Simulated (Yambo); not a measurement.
Yambo run on Zn₂SeS (space group R3m, No. 160). The wavefunctions are norm-conserving PBE (stringent potentials; Quantum ESPRESSO, 104 Ry, no spin-orbit coupling) ones on a 4×4×4 mesh (35 occupied bands); a = b = c = 6.731 Å, α = β = γ = 33.54°.

Yambo input:

```
rim_cut
HF_and_locXC
RandQpts= 1000000
RandGvec= 1 Ry
EXXRLvcs= 104 Ry
VXCRLvcs= 416 Ry
% QPkrange
 1 | 1 | 35 | 36 |
 3 | 3 | 35 | 36 |
 7 | 7 | 35 | 36 |
 13 | 13 | 35 | 36 |
%
```

k points by index: 1 = Γ, 3 = L, 7 = F, 13 = Z.

Table of the .hf output:

```
#    K-point    Band    Eo [eV]    Ehf [eV]    Vxc [eV]    Vnlxc [eV]
#
    1    35    0.000000    -2.802050    -17.10637    -19.90842
    1    36    1.554274    5.568746    -12.03543    -8.020960
    3    35    -1.469447    -4.654443    -15.14392    -18.32892
    3    36    3.656568    7.974574    -11.36879    -7.050789
    7    35    -0.978584    -4.086919    -15.83198    -18.94031
    7    36    2.760777    6.962175    -11.88509    -7.683692
    13    35    -0.244318    -3.055945    -16.63806    -19.44968
    13    36    2.730041    7.166395    -11.80371    -7.367359
```
Exchange alone, without screening.

Geometry relaxed with PBEsol.

The structure is a Materials Project entry; no match was found in the copy of COD used, and its stability was not checked.
